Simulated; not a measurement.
ZrN4Si2:
```
CELL_PARAMETERS angstrom
      3.05530     0.00000     0.00000
     -1.52765     2.64597     0.00000
      0.00000     0.00000    40.00000
ATOMIC_POSITIONS crystal
  N  0.33333 0.66667 0.41321
  Si 0.66667 0.33333 0.42515
  N  0.66667 0.33333 0.46891
  Zr 0.00000 0.00000 0.50000
  N  0.33333 0.66667 0.53109
  Si 0.33333 0.66667 0.57485
  N  0.66667 0.33333 0.58679
```
Free-standing layer in the xy plane with vacuum along z and no interaction between images.

In-plane strain on the PBE-relaxed layer, atoms relaxed; DFT-PBE with PAW potentials. Band edges on the k-mesh, from the upper vacuum level. Strained cells keep their symmetry and size, so buckling under compression is not allowed; words on stability below refer to the unstrained layer.

```json
[
 {"strain x / y (%)": "-4 / -4", "ΔE (meV/atom)": "(withheld)", "tension xx (N/m)": "(withheld)", "tension yy (N/m)": "(withheld)", "thickness (Å)": "(withheld)", "VBM (eV)": "(withheld)", "CBM (eV)": "(withheld)"},
 {"strain x / y (%)": "-2 / -2", "ΔE (meV/atom)": "16.4", "tension xx (N/m)": "-11.83", "tension yy (N/m)": "-11.83", "thickness (Å)": "7.02", "VBM (eV)": "-6.24", "CBM (eV)": "-5.50"},
 {"strain x / y (%)": "-1 / 0", "ΔE (meV/atom)": "1.6", "tension xx (N/m)": "-4.43", "tension yy (N/m)": "-1.16", "thickness (Å)": "6.96", "VBM (eV)": "-6.31", "CBM (eV)": "-5.40"},
 {"strain x / y (%)": "0 / 0", "ΔE (meV/atom)": "0.0", "tension xx (N/m)": "-0.01", "tension yy (N/m)": "-0.01", "thickness (Å)": "6.94", "VBM (eV)": "-6.36", "CBM (eV)": "-5.37"},
 {"strain x / y (%)": "1 / 0", "ΔE (meV/atom)": "1.5", "tension xx (N/m)": "4.16", "tension yy (N/m)": "1.11", "thickness (Å)": "6.93", "VBM (eV)": "-6.37", "CBM (eV)": "-5.35"},
 {"strain x / y (%)": "2 / 2", "ΔE (meV/atom)": "(withheld)", "tension xx (N/m)": "(withheld)", "tension yy (N/m)": "(withheld)", "thickness (Å)": "(withheld)", "VBM (eV)": "(withheld)", "CBM (eV)": "(withheld)"},
 {"strain x / y (%)": "4 / 4", "ΔE (meV/atom)": "56.9", "tension xx (N/m)": "18.09", "tension yy (N/m)": "18.09", "thickness (Å)": "6.80", "VBM (eV)": "-6.62", "CBM (eV)": "-5.29"}
]
```

Fill in the missing entries.


- 2 / 2, ΔE (meV/atom): 14.9
- 2 / 2, tension xx (N/m): 9.91
- 2 / 2, tension yy (N/m): 9.91
- 2 / 2, thickness (Å): 6.87
- 2 / 2, VBM (eV): -6.49
- 2 / 2, CBM (eV): -5.30
- -4 / -4, ΔE (meV/atom): 68.3
- -4 / -4, tension xx (N/m): -25.70
- -4 / -4, tension yy (N/m): -25.70
- -4 / -4, thickness (Å): 7.10
- -4 / -4, VBM (eV): -6.13
- -4 / -4, CBM (eV): -5.70

Space group P-3m1 (MA2Z4 (octahedral core, outer Z over the far inner Z)-type). The layer was typed in or built on a layer type; whether it exists free-standing was not checked. Symmetry was held in the PBE relaxation; whether a distortion lowers the energy is not shown. The run is not spin-polarised. Scalar-relativistic: spin–orbit coupling is off unless named, which matters more the heavier the elements.

Potentials: the later of the program's two PAW sets.

Edges and masses are those of Kohn–Sham bands, whose gap is no quasiparticle gap.
